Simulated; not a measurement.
Phonons of MgS (rock salt) at Γ, L = (0.5, 0.0, 0.0), X = (0.5, 0.5, 0.0).

MgS (rock salt)

```yaml
crystal:
  lattice:
    - [0.00000, 2.56459, 2.56459]
    - [2.56459, 0.00000, 2.56459]
    - [2.56459, 2.56459, 0.00000]
  atoms:
    - { symbol: Mg, position: [0.50000, 0.50000, 0.50000] }
    - { symbol: S, position: [0.00000, 0.00000, 0.00000] }
```

Method: LDA (plane waves to 420 eV, PAW, scalar-relativistic). DFPT wavenumbers on a 10×10×10 k mesh, in cm⁻¹; i marks imaginary ones, q is in fractions of the reciprocal vectors of the cell shown, and the three acoustic modes at Γ are left out. The non-analytic (LO-TO) term is not included, so polar modes at Γ have their transverse values. MgS was relaxed with its symmetry unable to fall. The relaxation of MgS began in Pnma and ended in this group.

```json
[
 {"q": "Γ", "wavenumbers (cm⁻¹)": "252 (×3)"},
 {"q": "L = (0.5, 0.0, 0.0)", "wavenumbers (cm⁻¹)": "186 (×2), 210 (×2), 300, 368"},
 {"q": "X = (0.5, 0.5, 0.0)", "wavenumbers (cm⁻¹)": "125 (×2), 185, 279 (×2), 314"}
]
```

The structure shows no imaginary mode at these points (lowest 125 cm⁻¹ at X = (0.5, 0.5, 0.0)); other wave vectors were not tested.

Highest of the listed modes: 368 cm⁻¹ at L = (0.5, 0.0, 0.0). The longitudinal optical mode near Γ, which needs the LO-TO term, is not among them and can lie higher.
